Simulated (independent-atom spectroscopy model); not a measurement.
**Rb₂P₃: neutron scattering length density**

Material: Rb₂P₃, density 2.759 g/cm³ (from a cell in the Crystallography Open Database). Calculated from tabulated bound coherent scattering lengths (real part) and cross sections, with absorption scaled as 1/v; nuclear scattering only.

Input settings:

```yaml
task: "neutron"
elements: ["Rb", "P"]
counts: [2, 3]
density: 2.759   # g/cm^3
wavelength: 2.5   # A
hydrogen: "none present"
```

Wavelength 2.5 Å.

* Scattering length density: 1.86 × 10⁻⁶ Å⁻²
* Critical q: 0.00967 Å⁻¹
* Absorption coefficient: 0.0112 cm⁻¹
* Incoherent coefficient: 0.00639 cm⁻¹
* N × coherent cross section (no crystal structure): 0.142 cm⁻¹
* 1/e length, absorption and incoherent: 569 mm
* X-ray scattering length density at Cu Kα (rₑNΣf₁, Henke): 21.1 × 10⁻⁶ Å⁻²
